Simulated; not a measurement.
InI (space group Cmcm)

```
CELL_PARAMETERS angstrom
      2.43901    -6.44160     0.00000
      2.43901     6.44160     0.00000
      0.00000     0.00000     4.81725
ATOMIC_POSITIONS crystal
  In 0.39661 0.60339 0.75000
  In 0.60339 0.39661 0.25000
  I  0.14677 0.85323 0.75000
  I  0.85323 0.14677 0.25000
```

The slice is a (110) plane (indices of the conventional cell) through the point (0.147, 0.853, 0.750) (fractional), spanned by u = [001] and v = [100] in vectors of this cell: u (4.82 Å) and v (6.89 Å, at 90° to u). It covers one period; positions are fractions (u, v).

All values below come from r2SCAN (plane waves to 500 eV, PAW, scalar-relativistic). k mesh 7×7×7. Inside the PAW spheres the values are not all-electron values, and peaks at nuclei hang on which shells count as valence. InI was relaxed with its symmetry unable to fall. Spin-orbit coupling is left out, though I is heavy.

Question: Sketch the electron localisation function (ELF) on this plane as a map.

Answer: 
```
|xx47899620002699874x|
|x4689985100015899864|
|77889973000003799887|
|88999851000001589998|
|99998520000000258999|
|99874200000000024789|
|55421000000000001245|
|11000000000000000001|
|00000000111110000000|
|00000012344432100000|
|22110124677764210112|
|33211136889886311123|
|33321247899987421233|
|33321247999997421233|
|33221247999997421223|
|33221247899987421223|
|32221135899985311222|
|22211124678764211122|
|22110012456542100112|
|11110000123210000111|
|43321000000000001233|
|88764100000000014678|
|99997520000000257999|
|88999852000002589998|
|77889974100014799887|
|x4689996100016999864|
|xx47899620002699874x|
|xxx789972000279987xx|
```
Scale: ten equal steps from 0.01 (start of '0') to 0.76 (end of '9'), in the order '0123456789'. Values: electron localisation function (ELF). The map has 20 points along u (one character each, u = 0 at the left) and 28 along v (v = 0 in the bottom row). Points within 0.5 Å of a nucleus are blanked (x), as the pseudised field means little there.
